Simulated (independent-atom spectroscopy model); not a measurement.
Model calculation of the angle-resolved photoelectron peak ratio of a uniform film on a substrate, with effective attenuation lengths from TPP-2M inelastic mean free paths (nominal band gaps) corrected for elastic scattering by the single-scattering albedo, Dirac-Hartree-Slater cross sections, magic-angle geometry in the dipole approximation. Angles are from the surface normal. Film CdTe (5.73 g/cm³) on SiC (3.21 g/cm³), photon energy 1486.7 eV, peaks Te 3d5/2 (film) and C 1s (substrate).

Attenuation lengths: 1.54 nm for the film peak in the film, 1.93 nm for the substrate peak in the film and 2.32 nm in the substrate.

Q: The model is R = R∞·[1 − exp(−d/(L_f cos θ))]/exp(−d/(L_s cos θ)), with L_f and L_s the lengths of the film and substrate peaks in the film, and R∞ = 3.544 the ratio of the two bulk signals. How thick is the film?

| emission angle (°) | film/substrate ratio |
| --- | --- |
| 0 | 1.39 |
| 10 | 1.41 |
| 20 | 1.49 |
| 30 | 1.63 |
| 40 | 1.87 |
| 45 | 2.06 |
| 50 | 2.30 |
| 55 | 2.64 |

A: d = 0.54 nm. At normal emission 1 − exp(−d/L_f) = 0.296 and exp(−d/L_s) = 0.756, which gives R ≈ 1.39.
